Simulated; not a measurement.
## Ba2PCl: the gap from level to level

A database entry relaxed whole under r2SCAN at zero pressure (R-3m, No. 166):

```
Ba P Cl
1.0
     2.33172    1.34622    7.55301
    -2.33172    1.34622    7.55301
     0.00000   -2.69244    7.55301
Ba P Cl
2 1 1
Cartesian
  0.0000 0.0000 5.4667
  0.0000 0.0000 17.1923
  0.0000 0.0000 11.3295
  0.0000 0.0000 0.0000
```

Its volume is 35.56 Å³ an atom, +1.2 % against the entry's 35.15, a cell as deposited in COD (1977).

Single points on this cell with plane-wave PAW DFT (r2SCAN 500 eV, hybrids 420 eV; fermi-dirac occupations of width 0.020 eV; no moments): r2SCAN on a 8×8×8 Γ-centred mesh; r2SCAN with spin-orbit coupling on a 6×6×6 Γ-centred mesh; HSE06 on a 4×4×4 Γ-centred mesh; PBE0 on a 4×4×4 Γ-centred mesh.

Problem. How do gap, pressure and charges move from level to level?

Solution. The runs give:

```
                          level  gap (eV), or kind  pressure (GPa)  Bader charge of Ba (e)  Bader charge of P (e)  Bader charge of Cl (e)
                         r2SCAN               1.44             0.0                   +1.39                  -1.90                   -0.88
r2SCAN with spin-orbit coupling               1.43             0.0                   +1.39                  -1.90                   -0.88
                          HSE06               1.90            -0.1                   +1.39                  -1.91                   -0.88
                           PBE0               2.59            -0.2                   +1.40                  -1.92                   -0.88
```

Under r2SCAN the gap is 1.44 eV, over mesh and band path. HSE06 moves it by +0.45 eV and PBE0 by +1.14 eV; PBE0 keeps its exact exchange at long range, which widens the gap over HSE06's by 0.69 eV on their common mesh. Spin-orbit coupling moves the r2SCAN gap by -0.01 eV.

Caveats: the relaxation kept the start's symmetry; HSE06 is read on its mesh and at the zone's corners, PBE0 on its mesh alone; hybrid pressures are good to a few tenths of a GPa; pressure is positive in compression.

Timing: 5 timed runs behind this (inputs of 4 atoms) took 28 s to 2.8 min of wall time each (median 65 s), on 2 threads of Intel Xeon Platinum 8488C (Sapphire Rapids). Launch command: `dft run input.yaml --threads 2 --pin off --max-ram 5632MiB --backend cpu --events-out ev --progress --plain --runs-dir out`. The hosts were shared, and the program was a development build.
